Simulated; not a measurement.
According to PBE in a plane-wave PAW code, SnSe in the rock salt structure (Fm-3m) relaxes to a = 6.057 Å. Sn has 6 nearest neighbours from 3.03 Å (octahedral); Se has 6 nearest neighbours from 3.03 Å (octahedral). Its formation energy from the elements is -0.43 eV/atom, with no fitted shifts.

Electronic character: no gap, with almost no states at the Fermi level (zero-gap or semimetallic). HSE06 on the same cell gives 0.31 eV (a hybrid on a coarse mesh can open a false gap in a semimetal). Gap from PBE with spin–orbit coupling: about 0.27 eV on the mesh and path.

The bulk modulus is 48.4 GPa. The relaxed-ion elastic constants in GPa are C11 = 123, C12 = 11.6, C44 = 16.9. The elastic constants imply a Debye temperature near 237 K. The phonon dispersion is unstable, down to 28i cm⁻¹. Bader charges are Sn +0.87, Se -0.87 e.

The workflow started from a Materials Project entry (that database holds measured and hypothetical structures alike); the Crystallography Open Database files this formula in space group No. 225, but the cells were not matched. It is not the phase usual at ambient conditions (space group No. 62). The cell was relaxed with PBE under the symmetry of its start; phonons on a q-mesh show weakly imaginary modes. As this level gives no gap, shear constants depend on the k-mesh and smearing (Fermi–Dirac, 0.1 eV here). As this level gives no gap, phonon frequencies hold no LO–TO term and depend on the k-mesh and smearing (Fermi–Dirac, 0.1 eV here). The references are the lowest solids computed at this level, not always the standard phases. Scalar-relativistic: spin–orbit coupling is off unless named, which matters more the heavier the elements.

Potentials: the later of the program's two PAW sets.
